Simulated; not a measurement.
FeBiO3:
```xyz
10
Lattice="4.7273 2.8520 0.0000 -4.7273 2.8520 0.0000 -3.4102 0.0000 4.5401" Properties=species:S:1:pos:R:3 pbc="T T T"
Bi     1.4899     2.0065     1.1633
Fe     0.0000     4.5370     0.0000
O     -5.3977     2.8422     1.3692
O      1.9875     2.8422     3.1709
O     -5.1533     4.1790     3.7139
Bi    -4.9001     2.0065     3.3769
Fe    -1.7051     1.6850     2.2701
O     -2.8333     2.8422     3.2954
O     -0.5769     2.8422     1.2448
O      1.7431     4.1790     0.8262
```
Starting moments (μB, in the order of the atoms Bi Fe O O O Bi Fe O O O): 0.0 3.6 0.1 0.1 0.0 0.0 -3.6 -0.1 -0.1 0.0.

This is the PBEsol-relaxed structure.

### Question
All from the unnamed program at the PBEsol level (PAW), unless another level is named. Predict the band gap.

### Answer
0.84 eV (direct).

### Question
And the weight of the conduction-edge state by species (Voronoi cells)?

### Answer
Fe 75 %, O 18 %, Bi 7 %.

### Question
Give the weight of the valence-edge state by species (Voronoi cells).

### Answer
O 51 %, Fe 47 %, Bi 2 %.

Space group Ima2. The start of the workflow was typed in or built on a structure type; neither database checked (COD, Materials Project) lists it. It is not the phase usual at ambient conditions (space group No. 161). Symmetry was held in the PBEsol relaxation, as lowered by the spin order; its stability against distortions is not shown here. Magnetic state: antiferromagnetic, chosen from 5 collinear starts compared on coarse meshes (ties went to the first, and starts can fall back to one state), not a proven ground state. No Hubbard U is applied. Scalar-relativistic: spin–orbit coupling is off unless named, which matters more the heavier the elements.

Potentials: the earlier of the program's two PAW sets. The files were generated under PBE; for other functionals the program regenerates the frozen cores, and for LDA and PBEsol the local potential too.
